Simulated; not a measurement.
## A decomposition energy, worked out: SnBiO2

Level of theory: DFT PBE, scalar-relativistic, plane waves, PAW. Settings: cutoff 420 eV, Γ-centred meshes spaced at most about 0.3 Å⁻¹, and about 0.25 Å⁻¹ or finer for metals (2π included), Gaussian smearing. No spin polarisation.

Formation energies are uncorrected and refer to the elements' standard structures at the same level (O₂ as a molecule). The references include grey tin.

These are static total energies at zero pressure. Spin–orbit coupling, which can matter for Bi, is left out. In SnBiO2 P-3m1 an odd number of electrons in the primitive cell allows no gap without spin; a larger cell or a magnetic state could open one.

A trial structure of SnBiO2 (reached from: Bi between sheets of the SnN2 type, stage 1; relaxed: space group P-3m1 (No. 164), a = 3.459 Å, c = 7.090 Å) has a formation energy of -0.644 eV/atom. At its composition the lowest mixture among the elements and 14 reference phases computed alike (others may be missing) consists of these:

```tsv
phase	source	ΔE_f (eV/atom)
Bi (solid)	element	0.000
SnO2 (P4_2/mnm)	Materials Project	-1.612
```

Problem. Write the balanced decomposition and find its energy per atom, per formula unit and per mole of formula units.

Solution. Balancing Sn, Bi and O gives SnBiO2 → Bi + SnO2. The left side holds 4 atoms, and the products take 1/4 (Bi) and 3/4 (SnO2) of them. The mixture therefore lies at 1/4 × (0.000) + 3/4 × (-1.612) = -1.209 eV/atom. The reaction energy is -1.209 − (-0.644) = -0.565 eV/atom. Times 4 atoms that is -2.260 eV per SnBiO2, and times 96.485 it is -218 kJ per mole of SnBiO2. Decomposition is downhill, so the trial structure is unstable against this mixture.
